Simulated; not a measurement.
**rocksalt-structured AcTe**

The computed numbers are results of PBE with spin–orbit coupling (two-component spinors) in a plane-wave PAW code at 600 eV, Γ-centred 10×10×10 mesh, 0.05 eV Gaussian smearing. The datasets are the program's generated set soft_2.

```
CELL_PARAMETERS angstrom
0.00000 3.34595 3.34595
3.34595 0.00000 3.34595
3.34595 3.34595 0.00000
ATOMIC_POSITIONS crystal
Ac 0.50000 0.50000 0.50000
Te 0.00000 0.00000 0.00000
```

The structure was built from a prototype; whether the compound forms in it isn't claimed.

The cell has space group Fm-3m (read at 0.01 Å). In it the stress is -0.06, -0.06, -0.06, 0.00, 0.00, 0.00 GPa and the largest force component 0.000 eV/Å. Each change below starts from this cell, without further relaxation. Stress is in GPa, positive in compression, in the order xx, yy, zz, yz, xz, xy; energies are counted from the cell above and are free energies with the smearing's entropy, which match forces and stress in a metal.

Problem. What happens when atom 1 (Ac) is moved by 0.20 Å along y?

Solution. The energy changes by 102.1 meV per cell, and the force on it along the shift is -1.053 eV/Å (−F/u = 5.26 eV/Å²). Stress: -0.10, 2.15, -0.10, 0.00, 0.00, 0.00.
```
atom  Fx (eV/Å)      Fy     Fz
 Ac1      0.000  -1.053  0.000
 Te2      0.000   1.053  0.000
```
In a harmonic crystal the energy would rise by −½F·u = ½ × 5.26 × 0.20² eV = 105.3 meV, close to the run's value; the rest is anharmonic or numerical.

Problem. What stress follows from an engineering strain of 2 % in xy, atoms carried along?

Solution. -0.05, -0.05, -0.06, 0.00, 0.00, -0.10 GPa; the energy changes by 0.5 meV per cell.
The change of the stress over the strain gives a clamped-atom stiffness of about 4.8 GPa for this component.

Run times: 3 timed runs behind this (inputs of 2 atoms) needed 98 s to 2.2 min of wall time each, on 4 threads (processor not recorded). The program was a development build.
